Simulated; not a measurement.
ScF3: stiffness from a series of strains

```
CELL_PARAMETERS angstrom
4.01245 0.00000 0.00000
0.00000 4.01245 0.00000
0.00000 0.00000 4.01245
ATOMIC_POSITIONS crystal
Sc 0.00000 0.00000 0.00000
F 0.50000 0.00000 0.00000
F 0.00000 0.50000 0.00000
F 0.00000 0.00000 0.50000
```

Atom numbers follow the list: Sc1, F2, F3, F4.

The geometry is COD entry 4127282, unchecked; take it as a test cell.

Computed with DFT, LDA, all-electron LAPW, scalar-relativistic.

Sampling and basis: a Γ-centred 6×6×6 k mesh, Fermi–Dirac smearing of 0.02 eV, basis error target 1 meV/atom, no spin polarisation.

The strain is applied along the Cartesian axes of the cell as listed (the other components stay zero). Fractional coordinates are held (clamped ions).

σ is the change of stress from the unstrained cell, whose pressure is -2.92 GPa (positive in compression); in σ tension is positive, so slopes are stress–strain coefficients at that pressure.

Only quantities that a quadratic follows smoothly over the whole series are listed; rougher ones are left out.

| εxx = εyy | σzz (GPa) | σxx (GPa) |
| --- | --- | --- |
| -0.0200 | -0.66 | -6.03 |
| -0.0100 | -0.32 | -2.83 |
| 0.0000 | 0.00 | 0.00 |
| 0.0200 | 0.56 | 4.67 |

Fit the series and read off the stiffness at zero strain.

Least-squares fits y = p0 + p1 x + p2 x² to the rows give σzz (GPa): p1 = 30.5, p2 = -120; σxx (GPa): p1 = 267, p2 = -1700. So 2 C12 = 31 GPa and C11 + C12 = 267 GPa.

One run, at εxx = εyy = 0.0100, is withheld. Predict its row.

The fits give 0.29, 2.51; the run gave 0.29, 2.49.

Cost: 5 timed runs behind this (inputs of 4 atoms) took 33 to 49 s of wall time each (median 45 s), on one thread of Arm Neoverse V1 or Arm Neoverse V2. Launch command: `dft run input.yaml --threads 1 --pin off --max-ram 4096MiB --backend cpu --events-out ev --progress --plain --runs-dir out`. The hosts were shared with other jobs. The program was a development build.
